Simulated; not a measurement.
YN:
```xyz
2
Lattice="0.0000 2.4479 2.4479 2.4479 0.0000 2.4479 2.4479 2.4479 0.0000" Properties=species:S:1:pos:R:3 pbc="T T T"
N      0.0000     0.0000     0.0000
Y      2.4479     2.4479     2.4479
```

Relaxed with r²SCAN. Special points in fractions of this cell's reciprocal vectors: Γ (0.000, 0.000, 0.000); X (0.500, 0.000, 0.500); U (0.625, 0.250, 0.625); K (0.375, 0.375, 0.750); L (0.500, 0.500, 0.500); W (0.500, 0.250, 0.750).

Problem. List the band energies nearest the valence-band maximum at these points for the unnamed program at the r²SCAN with spin–orbit coupling level (PAW).

Solution. In eV from the valence-band maximum; about four levels below and three above (degenerate sets whole), none deeper than 8.9 eV; points with the same levels are listed once.

| k | below | above |
|---|---|---|
| Γ | 0.00 0.00 0.00 0.00 | 3.52 3.52 3.52 3.52 |
| X | -0.46 -0.46 -0.37 -0.37 | 0.56 0.56 7.29 7.29 |
| U | -1.62 -1.62 -1.35 -1.35 | 2.84 2.84 6.76 6.76 |
| L | -2.30 -2.30 -2.30 -2.30 | 6.19 6.19 6.81 6.81 |
| W | -1.61 -1.61 -1.49 -1.49 | 4.41 4.41 4.44 4.44 |

Space group Fm-3m (rock salt). Symmetry was held in the r²SCAN relaxation. No spin polarisation was allowed.

Potentials: the later of the program's two PAW sets.
